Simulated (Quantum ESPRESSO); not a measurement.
**Quadrupole interaction in AlGaN2 (changed cell)**

```
CELL_PARAMETERS angstrom
      3.17229     0.00000     0.00000
      0.00000     3.17229     0.00000
      0.00000     0.00000     4.33536
ATOMIC_POSITIONS crystal
  Al 0.50000 0.50000 0.50000
  Ga 0.00000 0.00000 0.00000
  N  0.50000 0.00000 0.73802
  N  0.00000 0.50000 0.26198
```
The cell was made here from a computed Materials Project entry: strained by -2 % along the unique axis and by +1 % across it, atoms relaxed (PBE without dispersion, pw.x of a modified build of Quantum ESPRESSO, symmetry kept). The parent is AlGaN2 in P-4m2; whether this form has been observed was not checked. Stability against distortions was not tested.

Principal values are ordered |Vxx| ≤ |Vyy| ≤ |Vzz|, η = (Vxx − Vyy)/Vzz, and C_Q = eQVzz/h is given by its size. Cores are frozen. Against all-electron runs on small test molecules, this scheme's |Vzz| missed by −7 % on Al, under 1 % on N. Where η passes 0.9 the sign of Vzz means little. Static lattice: thermal averaging is not included.

Quadrupole moments taken as inputs (sizes, barn, from the tables of PySCF and pymatgen): ²⁷Al 0.1466, ⁶⁹Ga 0.171, ¹⁴N 0.0204.

### Question
What do the calculations give at each independent site (field gradients by the PAW reconstruction of the field gradient on a scalar-relativistic PBE ground state (Quantum ESPRESSO, JTH datasets), 25 Ha, k-mesh 7×7×5 through Γ)?

### Answer
| site | site symmetry | Vzz (10²¹ V/m²) | η_Q | ∣C_Q∣ (MHz) |
|---|---|---|---|---|
| Al (atom 1) | -4m2 | 0.78 | 0.00 | 2.76 (²⁷Al) |
| Ga (atom 2) | -4m2 | under 0.2 | – | under 0.80 (⁶⁹Ga) |
| N (atoms 3, 4) | 2mm | 1.89 | 0.92 | 0.93 (¹⁴N) |
